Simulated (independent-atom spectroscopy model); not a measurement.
Angle-resolved photoemission from 0.43 nm GaN on InP

Calculated: angle-resolved photoelectron peak ratio of a uniform film on a substrate, with effective attenuation lengths from TPP-2M inelastic mean free paths (nominal band gaps) corrected for elastic scattering by the single-scattering albedo, Dirac-Hartree-Slater cross sections, magic-angle geometry in the dipole approximation. Angles are from the surface normal. Film GaN (6.07 g/cm³) on InP (4.81 g/cm³), photon energy 1486.7 eV, peaks Ga 2p3/2 (film) and In 3d5/2 (substrate).

Attenuation lengths: 0.712 nm for the film peak in the film, 1.63 nm for the substrate peak in the film and 1.98 nm in the substrate.

The ratio is R = R∞·[1 − exp(−d/(L_f cos θ))]/exp(−d/(L_s cos θ)), with L_f and L_s the first two lengths and R∞ = 1.285 the ratio of the bulk signals, which holds the third.

| emission angle (°) | film/substrate ratio |
| --- | --- |
| 0 | 0.759 |
| 10 | 0.771 |
| 20 | 0.808 |
| 30 | 0.876 |
| 40 | 0.990 |
| 45 | 1.07 |
| 50 | 1.18 |
| 55 | 1.33 |
